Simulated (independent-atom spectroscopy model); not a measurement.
## X-ray reflectivity of ZnSe / AlN / SrTiO₃

Model calculation of the specular X-ray reflectivity by Parratt recursion with Névot-Croce roughness and Henke factors; no beam divergence or background; θ is the grazing angle of incidence, not 2θ. Photon energy 10000 eV; layers from the top.

```
 layer  density (g/cm³)  thickness (nm)  roughness of its top (nm)
  ZnSe             4.71            8.79                        0.1
   AlN             3.23            4.05                       0.38
SrTiO₃             5.12       substrate                       0.25
```

(θ (°), log₁₀ R): (0.100, -0.03), (0.150, -0.05), (0.200, -0.10), (0.250, -0.76), (0.300, -1.08), (0.350, -1.28), (0.400, -1.78), (0.450, -2.70), (0.500, -2.87), (0.550, -2.46), (0.600, -2.46), (0.650, -2.71), (0.700, -3.16), (0.750, -3.50), (0.800, -3.35), (0.850, -3.30), (0.900, -3.47), (0.950, -3.82), (1.000, -3.96), (1.050, -3.73), (1.100, -3.63), (1.150, -3.73), (1.200, -4.08), (1.250, -4.65), (1.300, -4.46), (1.350, -4.12), (1.400, -4.04), (1.450, -4.18), (1.500, -4.52), (1.550, -4.84), (1.600, -4.68), (1.650, -4.52), (1.700, -4.56), (1.750, -4.77), (1.800, -5.01), (1.850, -4.91), (1.900, -4.75), (1.950, -4.74), (2.000, -4.92), (2.050, -5.27), (2.100, -5.40), (2.150, -5.12), (2.200, -4.96), (2.250, -5.00), (2.300, -5.21), (2.350, -5.51), (2.400, -5.52), (2.450, -5.33), (2.500, -5.27), (2.550, -5.37)

The reflectivity stays below one half from 0.25° on. Away from its ends the grid shows 8 minima deeper than 0.02 in log₁₀ R, and log₁₀ R is -5.4 at 2.55°.
